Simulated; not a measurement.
The relaxed structure here is a generated cell of ZrCl: the first start was made by a random draw of sites in a space group, and the end was not matched to a known phase here, so it may be hypothetical.

One stationary structure of ZrCl. All values below come from PBE (plane waves to 420 eV, PAW, scalar-relativistic).

```cif
data_Cl2Zr2
_chemical_formula_sum 'Cl2 Zr2'
_space_group_name_H-M_alt 'P 1'
_space_group_IT_number 1
_cell_length_a 4.85619
_cell_length_b 4.85619
_cell_length_c 5.34063
_cell_angle_alpha 90.000
_cell_angle_beta 90.000
_cell_angle_gamma 120.000
loop_
_space_group_symop_operation_xyz
  'x, y, z'
loop_
_atom_site_label
_atom_site_type_symbol
_atom_site_fract_x
_atom_site_fract_y
_atom_site_fract_z
_atom_site_occupancy
Cl1 Cl 0.33333 0.66667 0.00000 1
Cl2 Cl 0.66667 0.33333 0.00000 1
Zr1 Zr 0.00000 0.00000 0.50000 1
Zr2 Zr 0.00000 0.00000 0.00000 1
```

**Question.** Determine the symmetry and give the standard cell with its independent sites.

**Answer.** Space group P6/mmm (No. 191); a = b = 4.8562 Å, c = 5.3406 Å, α = β = 90.00°, γ = 120.00°

| atom | site | symmetry | x | y | z |
|---|---|---|---|---|---|
| Cl | 2c | -6m2 | 0.3333 | 0.6667 | 0.0000 |
| Zr | 1b | 6/mmm | 0.0000 | 0.0000 | 0.5000 |
| Zr | 1a | 6/mmm | 0.0000 | 0.0000 | 0.0000 |

**Question.** Give the shortest distances between elements (the closest pairs, up to four, under 3.6 Å).

**Answer.** Zr–Zr 2.67 Å; Cl–Cl 2.80 Å; Cl–Zr 2.80 Å.

| Item | Value |
|---|---|
| Volume per atom | 27.27 Å³ |
| Density | 3.86 g/cm³ |
| Band gap | no gap (metallic) |
| Density of states at the Fermi level | about 0.95 states/eV/atom (0.05 eV Fermi–Dirac broadening, 11×11×9 k-mesh) |

No spin polarisation in the result. The d or f electrons are treated with no Hubbard U.

The run could not lose the symmetry of its start, so the end can be a saddle point.

All atoms sit on sites fixed by symmetry, so only the cell could relax.
